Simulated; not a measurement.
**Polymorphs of Sm2Si**

Level of theory: DFT PBE, scalar-relativistic, plane waves, PAW, and for the lanthanide a 4f-in-core norm-conserving potential. Settings: cutoff 690 eV, Γ-centred meshes spaced at most about 0.3 Å⁻¹, and about 0.25 Å⁻¹ or finer for metals (2π included), Gaussian smearing. No spin polarisation.

The zero of energy is the elements' standard structures at the same level; no fitted shifts are applied.

Temperature and zero-point effects are left out. The comparison covers the computed candidates alone. The k mesh leaves some 4 meV/atom of noise in the energy of each metallic cell.

Invented guesses were relaxed alike, and ends that match in structure were merged. ΔE counts from the first row. Coordination counts Si atoms around Sm (those within 1.25 times the shortest such distance or 1.15 times the sum of covalent radii, 1.27 where that leaves under three; a plus sign parts nearer from farther groups; the shortest distance is added where it exceeds 1.18 times the sum of covalent radii; a slash parts the counts of unlike sites). The ends were matched against large subsets of the Crystallography Open Database and the Materials Project, so a missing match doesn't prove that a structure is unreported.

| # | reached from | type and space group | atoms | Å³/atom | coordination | ΔE (meV/atom) | gap on mesh (eV) | in databases |
| --- | --- | --- | --- | --- | --- | --- | --- | --- |
| 1 | Mg2Ge type (Fm-3m) | anti-fluorite, Fm-3m (No. 225) | 3 | 28.6 | Sm 4 | 0 | 0.00 | no match |
| 2 | a relaxed cell, shaken at random and relaxed again | Pmma (No. 51) | 6 | 29.2 | Sm 2+2/4 | 159 | 0.00 | no match |
| 3 | Hg2Rh type (P4/mmm) | P4/mmm (No. 123) | 3 | 28.9 | Sm 4 | 161 | 0.00 | no match |
| 4 | NiTe2 type (P-3m1) | anti-cadmium iodide, P-3m1 (No. 164) | 3 | 32.8 | Sm 3 | 195 | 0.00 | no match |
| 5 | CuI2 type (P4/mmm) | P4/mmm (No. 123) | 3 | 34.8 | Sm 2 | 860 | 0.00 | no match |
| 6 | random cell | P-6m2 (No. 187) | 3 | 40.0 | Sm 3/6 from 4.1 Å | 1375 | 0.00 | no match |

The lowest: Space group Fm-3m (No. 225), cubic, a = 7.002 Å. Sm has 4 Si at 3.03 Å and 6 Sm at 3.50 Å; Si has 8 Sm at 3.03 Å. Its energy over the elements is −0.45 eV/atom. It lies below the elements, which doesn't yet make it stable against other compounds or structures. An observed structure of this formula, if there is one, may be missing.

```cif
data_structure
_symmetry_space_group_name_H-M 'Fm-3m'
_symmetry_Int_Tables_number 225
_cell_length_a 7.0021
_cell_length_b 7.0021
_cell_length_c 7.0021
_cell_angle_alpha 90.000
_cell_angle_beta 90.000
_cell_angle_gamma 90.000
_cell_volume 343.31
loop_
_atom_site_label
_atom_site_type_symbol
_atom_site_symmetry_multiplicity
_atom_site_Wyckoff_symbol
_atom_site_fract_x
_atom_site_fract_y
_atom_site_fract_z
_atom_site_occupancy
Sm1 Sm 8 c 0.25000 0.75000 0.75000 1
Si1 Si 4 a 0.00000 0.00000 0.00000 1
```

The second: Space group Pmma (No. 51), orthorhombic, a = 9.592 Å, b = 4.898 Å, c = 3.724 Å. Around Sm on a site of symmetry 2/m lie 2 Si at 2.91 Å, 2 Si at 3.17 Å, 4 Sm at 3.46 Å and 2 Sm at 3.72 Å; Sm on a site of symmetry mm2 is surrounded by 2 Si at 2.91 Å, 2 Si at 3.26 Å, 4 Sm at 3.46 Å and 2 Sm at 3.72 Å; around Si lie 4 Sm at 2.91 Å, 4 Sm at 3.17–3.26 Å and 2 Si at 3.72 Å. Counting Si atoms around Sm, the first has Sm 4 and the second has Sm 2+2/4. Shaken at random and relaxed again, row 4 came back. Shaken at random and relaxed again, row 5 falls into row 2, 0.70 eV/atom lower, so it is a saddle point or a shallow minimum. Cells without such a test can be saddle points.

```cif
data_structure
_symmetry_space_group_name_H-M 'P 1'
_symmetry_Int_Tables_number 1
_cell_length_a 9.5915
_cell_length_b 4.8980
_cell_length_c 3.7242
_cell_angle_alpha 90.000
_cell_angle_beta 90.000
_cell_angle_gamma 90.000
_cell_volume 174.96
loop_
_atom_site_label
_atom_site_type_symbol
_atom_site_fract_x
_atom_site_fract_y
_atom_site_fract_z
_atom_site_occupancy
Sm1 Sm 0.50000 0.50000 0.00000 1
Sm2 Sm 0.00000 0.50000 0.00000 1
Sm3 Sm 0.75000 0.00000 0.86480 1
Sm4 Sm 0.25000 0.00000 0.13520 1
Si1 Si 0.75000 0.50000 0.44369 1
Si2 Si 0.25000 0.50000 0.55631 1
```

Some candidate types were left out of the draw beforehand, so a known form may be missing.

The lanthanide is trivalent by construction, without f bands, f moments or other valences. The reference runs of the other elements, and any phases without the lanthanide, used 420 eV, which shifts energies against them by under 10 meV/atom. The lanthanide's reference is the lowest of its hcp, dhcp and fcc cells.
